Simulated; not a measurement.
Data:

NaF:
Space group Fm-3m (No. 225); a = 4.6289 Å, b = 4.6289 Å, c = 4.6289 Å, α = 90.00°, β = 90.00°, γ = 90.00°

```json
[
 {"atom": "Na", "site": "4a", "symmetry": "m-3m", "x": "0.0000", "y": "0.0000", "z": "0.0000"},
 {"atom": "F", "site": "4b", "symmetry": "m-3m", "x": "0.5000", "y": "0.5000", "z": "0.5000"}
]
```
(The calculation used a cell of 2 atoms; values per cell refer to that cell.)

This is the PBEsol-relaxed structure.

All from PBEsol (plane waves, PAW), unless another level is named. Estimate the static dielectric constant ε0 (ions relaxed, cell fixed).

5.30.

What about the Born charges (a third of the trace)?

Na +1.01, F -1.01 e.

Predict the electronic dielectric constant ε∞ (DFPT).

1.90.

Symmetry was held in the PBEsol relaxation; phonons on a q-mesh show no instability.

Potentials: the later of the program's two PAW sets.
